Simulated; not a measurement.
ZrIr3 in space group I4/mmm (No. 139; Ir on 2b, Ir on 4d, Zr on 2a) at seven volumes, plane-wave PAW PBEsol, shape and atoms relaxed at each. One row is withheld.

```
V (Å³/atom)  P (GPa)
-----------  -------
13.960         34.13
14.420         20.76
14.881             ?
15.341          0.00
15.801         -8.00
16.261        -14.72
16.721        -20.37
```

### Question
Fit the shown pressures and predict the withheld one.

### Answer
Third-order Birch–Murnaghan: P = (3/2)B₀(x^(7/2) − x^(5/2))[1 + (3/4)(B′ − 4)(x − 1)] with x = (V₀/V)^(2/3). Least squares on the six rows gives V₀ = 15.341 Å³/atom, B₀ = 289.6 GPa, B′ = 4.71. At V = 14.881, x = 1.0205 and P = 9.47 GPa. The run itself gave 9.49 GPa.

The cell is a constructed one: a structure type filled with these elements; neither database checked (COD, Materials Project) lists it. COD files the formula under space group No. 221. Its standing as an ambient phase is unchecked. The cell was relaxed with PBEsol under the symmetry of its start; its stability against distortions is not shown here. The run is not spin-polarised. Spin–orbit coupling is left out wherever it is not named.

Potentials: the earlier of the program's two PAW sets. The files were generated under PBE; for other functionals the program regenerates the frozen cores, and for LDA and PBEsol the local potential too.
